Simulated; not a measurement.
# Li₂Pd under strain

Level of theory: DFT r2SCAN, scalar-relativistic, plane waves, PAW. Run with 500 eV cutoff, 12×12×20 k-mesh, Gaussian smearing of 0.10 eV, no spin polarisation.

Starting point, cell and atoms relaxed:

```yaml
crystal:
  lattice:
    - [4.22848, 0.00000, 0.00000]
    - [-2.11424, 3.66197, 0.00000]
    - [0.00000, 0.00000, 2.67721]
  atoms:
    - { symbol: Li, position: [0.33333, 0.66667, 0.50000] }
    - { symbol: Li, position: [0.66667, 0.33333, 0.50000] }
    - { symbol: Pd, position: [0.00000, 0.00000, 0.00000] }
```

Deformation: c alone is stretched, the rest of the cell is held and the atoms relax, all within the symmetry that the strain leaves. Energies are extrapolated to zero smearing. On this cell's mesh the reference holds a stress of up to 0.31 GPa.

```
strain (%)  ΔE (meV/atom) a (Å) b (Å) c (Å)
      -4.5           19.1  4.228  4.228  2.557
      -3.0            8.4  4.228  4.228  2.597
      -1.5            2.2  4.228  4.228  2.637
      +0.0            0.0  4.228  4.228  2.677
      +1.5            1.3  4.228  4.228  2.717
      +3.0            5.6  4.228  4.228  2.758
      +4.5           12.4  4.228  4.228  2.798
```

Q: What stiffness (1/V) d²E/dε² at zero strain does a cubic fit over all points give?

A: A cubic fit gives (1/V) d²E/dε² = 181 GPa at zero strain (the elastic constant along c at held a and b).

Time and hardware: 7 of the runs behind this (r2SCAN single point; inputs of 3 atoms) took 9.3 to 16 s of wall time each (median 9.5 s), on one thread of Arm Neoverse V2 or Intel Xeon Platinum 8488C (Sapphire Rapids). Launch command: `dft run input.yaml --threads 1 --pin off --max-ram 2560MiB --backend cpu --events-out ev --progress --plain --runs-dir out`. The hosts were shared, so the times are rough. The program was a development build.
